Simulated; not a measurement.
TiAl (CsCl type), conventional cell a = b = c = 3.156 Å, α = β = γ = 90.00°. The calculation uses the primitive cell of 2 atoms, to which meshes and values per cell refer.

The volume is varied about the relaxed value V₀ at fixed cell shape. Symmetry pins the atoms to their sites.

Computed with PBEsol (plane waves to 420 eV, PAW, scalar-relativistic). k mesh 15×15×15 (Γ-centred), Fermi-Dirac smearing 0.05 eV. The energy includes the smearing's −TS. Compression counts positive. This structure of TiAl comes from the Materials Project and wasn't matched to a measured cell, so whether it has been observed is unchecked; the measured ambient cells at hand have space group No. 123. TiAl is run without spin polarisation. TiAl was relaxed with its symmetry unable to fall. ΔE is measured from the relaxed starting cell.

Problem. What ΔE (meV/atom) and P (GPa) does the calculation give at V/V₀ = 0.940, 0.970, 1.015, 1.030, 1.060?

Solution. 
```
V/V₀   ΔE (meV/atom)  P (GPa)
-----  -------------  -------
0.940             23      8.3
0.970              6      3.8
1.015              1     -1.7
1.030              5     -3.3
1.060             19     -6.1
```

(A scan under strain: stresses follow from slopes of the energy per volume, elastic moduli from its curvatures.)
